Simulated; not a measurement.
A starting guess for GaN:

```xyz
12
Lattice="5.3781 0.0000 0.0000 0.0000 5.3781 0.0000 0.0000 0.0000 5.3781" Properties=species:S:1:pos:R:3 pbc="T T T"
Ga     1.3445     0.0000     2.6890
Ga     2.6890     1.3445     0.0000
Ga     2.6890     4.0336     0.0000
Ga     4.0336     0.0000     2.6890
Ga     0.0000     2.6890     4.0336
Ga     0.0000     2.6890     1.3445
N      1.3445     2.6890     0.0000
N      0.0000     1.3445     2.6890
N      0.0000     4.0336     2.6890
N      4.0336     2.6890     0.0000
N      2.6890     0.0000     4.0336
N      2.6890     0.0000     1.3445
```

Q: What pressure does r²SCAN in a plane-wave PAW code find here?

A: 13.2 GPa.

Q: Cell and atoms are relaxed under the start's symmetry. What changes?

A: The volume grows by 7.5 % and the energy changes by -38 meV/atom; space group Pm-3n. Structure at the end of this first relaxation, on a coarse k-mesh:
```xyz
12
Lattice="5.5092 0.0000 0.0000 0.0000 5.5092 0.0000 0.0000 0.0000 5.5092" Properties=species:S:1:pos:R:3 pbc="T T T"
Ga     1.3773     0.0000     2.7546
Ga     2.7546     1.3773     0.0000
Ga     2.7546     4.1319     0.0000
Ga     4.1319     0.0000     2.7546
Ga     0.0000     2.7546     4.1319
Ga     0.0000     2.7546     1.3773
N      1.3773     2.7546     0.0000
N      0.0000     1.3773     2.7546
N      0.0000     4.1319     2.7546
N      4.1319     2.7546     0.0000
N      2.7546     0.0000     4.1319
N      2.7546     0.0000     1.3773
```

The start of the workflow was typed in or built on a structure type; neither database checked (COD, Materials Project) lists it. It is not the phase usual at ambient conditions (space group No. 186, 216). The cell was relaxed with r²SCAN under the symmetry of its start; its stability against distortions is not shown here.

Potentials: the later of the program's two PAW sets.
